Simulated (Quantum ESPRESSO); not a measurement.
```yaml
crystal:
  lattice:
    - [4.96582, -2.86994, 0.00000]
    - [4.96582, 2.86994, 0.00000]
    - [-0.03644, 0.00000, 4.75939]
  atoms:
    - { symbol: Ti, position: [0.00000, 0.00000, 0.00000] }
    - { symbol: H, position: [0.66546, 0.66546, 0.02771] }
    - { symbol: H, position: [0.33454, 0.33454, 0.97229] }
    - { symbol: H, position: [0.42888, 0.13706, 0.69141] }
    - { symbol: H, position: [0.57112, 0.86294, 0.30859] }
    - { symbol: H, position: [0.86294, 0.57112, 0.30859] }
    - { symbol: H, position: [0.13706, 0.42888, 0.69141] }
    - { symbol: H, position: [0.42921, 0.42921, 0.68740] }
    - { symbol: H, position: [0.57079, 0.57079, 0.31260] }
    - { symbol: N, position: [0.66754, 0.66754, 0.24299] }
    - { symbol: N, position: [0.33246, 0.33246, 0.75701] }
    - { symbol: F, position: [0.31185, 0.84331, 0.77640] }
    - { symbol: F, position: [0.68815, 0.15669, 0.22360] }
    - { symbol: F, position: [0.15669, 0.68815, 0.22360] }
    - { symbol: F, position: [0.84331, 0.31185, 0.77640] }
    - { symbol: F, position: [0.84318, 0.84318, 0.77547] }
    - { symbol: F, position: [0.15682, 0.15682, 0.22453] }
```
The geometry is a computed Materials Project entry, not a measured one. It is TiH8(NF3)2 in C2/m; whether this form has been observed was not checked. Stability against distortions was not tested. Forces on the atoms reach 0.23 eV/Å at this level. The run has no spin polarisation.

A lattice sum over point charges, one formal value an element (Ti +4, H +1, N -3, F -1), with no Sternheimer factor, costs far less than a self-consistent run. Taken along the main axis of each site's self-consistent tensor, it gives:

```json
[
 {"site": "Ti (atom 1)", "V along that axis, point charges (a.u.)": "0.001"},
 {"site": "H1 (atoms 2, 3)", "V along that axis, point charges (a.u.)": "-0.746"},
 {"site": "H2 (atoms 4, 5, 6, 7)", "V along that axis, point charges (a.u.)": "-0.746"},
 {"site": "H3 (atoms 8, 9)", "V along that axis, point charges (a.u.)": "-0.744"},
 {"site": "N (atoms 10, 11)", "V along that axis, point charges (a.u.)": "-0.027"},
 {"site": "F1 (atoms 12, 13, 14, 15)", "V along that axis, point charges (a.u.)": "0.150"},
 {"site": "F2 (atoms 16, 17)", "V along that axis, point charges (a.u.)": "0.150"}
]
```

Q: How do the values of a PBE PAW density (pw.x of a modified build of Quantum ESPRESSO, JTH datasets) with the all-electron reconstruction of Petrilli and co-workers compare?

A: 
```
site  Vzz, PAW (a.u.)  PAW over point charges
----  ---------------  ----------------------
Ti              0.080                       –
H1              0.316                    -0.4
H2              0.340                    -0.5
H3              0.341                    -0.5
N              -0.038                     1.4
F1              0.471                     3.1
F2              0.468                     3.1
```
Along that axis the sign differs on H1, H2, H3.  Cores are frozen. Against all-electron runs on small test molecules, this scheme's |Vzz| missed by −3 to +1 % on H, under 1 % on N, −6 to +4 % (−29 % in KF) on F. Ti had no test against all-electron runs.
